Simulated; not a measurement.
An input:

Input:
```yaml
crystal:
  lattice:
    - [3.4930858682, 0.0, 0.0]
    - [-1.7465429341, 3.0251010995, 0.0]
    - [0.0, 0.0, 5.592760772]
  atoms:
    - { symbol: Tl, position: [0.3333333333, 0.6666666667, 0.75] }
    - { symbol: Tl, position: [0.6666666667, 0.3333333333, 0.25] }
kpoints:
  mp_grid: { grid: [13, 13, 8] }
basis: { xc_grid: 2 }
hamiltonian:
  xc: pbe
  dispersion: d3bj
  pseudopotentials: { kind: paw }
scf:
  occupations: { method: gaussian, width: 0.1 }
relax:
  f_tol: 0.002
  max_steps: 60
  cell: { stress_tol: 0.008 }
output: { eigenvalues: true }
```

Task: How many symmetry operations and irreducible k-points will the run report?

Result: 24 operations, 105 of 1352 k-points.

Task: With a cutoff of 420 eV, how many plane waves at Γ?

Result: 1117.

It took very roughly 30 core-seconds on shared server cores.

Space group P6_3/mmc (hcp (Mg type)). Symmetry was held in the PBE+D3(BJ) relaxation. The pairwise dispersion correction was not fitted to metals. Scalar-relativistic: spin–orbit coupling is off unless named, which matters more the heavier the elements.

Potentials: the later of the program's two PAW sets.

The program is a plane-wave DFT code.
